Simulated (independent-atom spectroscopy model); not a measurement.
## Ion backscattering of LuGaPd

Material: LuGaPd, density 10.468 g/cm³ (from a DFT-relaxed cell). Calculated for a thin film: kinematic factor at the mean atomic weight, Rutherford cross section in the laboratory frame with L'Ecuyer screening, area = atoms × cross section. Energy loss, isotope splitting and nuclear resonances are left out, resolution is ideal, and atoms about as light as the ion give no peak.

Conditions: 2 MeV ⁷Li ions, scattering angle 170°.

```
energy (keV)  assignment  relative intensity  kinematic factor  cross section (b/sr)
        1340          Ga                19.0            0.6698                  2.77
        1539          Pd                42.2            0.7694                  6.13
        1706          Lu               100.0            0.8528                  14.5
```

Problem. How do the shares of the listed intensity compare with the atomic fractions?

Solution. Lu: 62.0 % of the intensity, 33.3 % of the atoms; Pd: 26.2 % of the intensity, 33.3 % of the atoms; Ga: 11.8 % of the intensity, 33.3 % of the atoms. The Rutherford cross section grows roughly as Z².
